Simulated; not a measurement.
SmMg2: computed property card

SmMg$_{2}$:
```
CELL_PARAMETERS angstrom
      0.00000     4.43484     4.43484
      4.43484     0.00000     4.43484
      4.43484     4.43484     0.00000
ATOMIC_POSITIONS crystal
  Sm 0.50000 0.50000 0.50000
  Sm 0.75000 0.75000 0.75000
  Mg 0.12500 0.12500 0.12500
  Mg 0.62500 0.12500 0.12500
  Mg 0.12500 0.12500 0.62500
  Mg 0.12500 0.62500 0.12500
```
Starting moments (μB, in the order of the atoms Sm Sm Mg Mg Mg Mg): 6.4 6.4 0.0 0.0 0.0 0.0.

Space group Fd-3m (No. 227), cubic Laves (MgCu2 type); conventional cell a = b = c = 8.870 Å, α = β = γ = 90.00°.

Method: the unnamed program at the r²SCAN level (PAW). The cell and atoms are relaxed at this level. Other levels are named where they apply.

### Cell and energy

Volume per atom: 29.07 Å³
Density: 3.79 g/cm³

### Electronic structure

- Electronic character = metallic (no gap)
- Density of states at the Fermi level = 0.95 states/eV per atom (mean over ±0.08 eV)

### Magnetism

* **Magnetic order**: ferromagnetic
* **Net moment**: 2.14 μB per atom

The workflow started from an entry of the Crystallography Open Database (COD). Its standing as an ambient phase is unchecked. The r²SCAN relaxation kept the symmetry of its start; its stability against distortions is not shown here. The final state is ferromagnetic, the only order run, not a proven ground state. The 4f shell is in the valence, and the state reached may lie above the lowest one. Other orbital occupations within this spin state were not tried. No Hubbard U is applied. The state reached is close to divalent Sm (4f⁶), and the cell comes out larger than the measured one (a = 8.639 Å), so the volume, density and moments belong to this state and may not be those of the real compound. Spin–orbit coupling is left out wherever it is not named.

Potentials: the later of the program's two PAW sets.
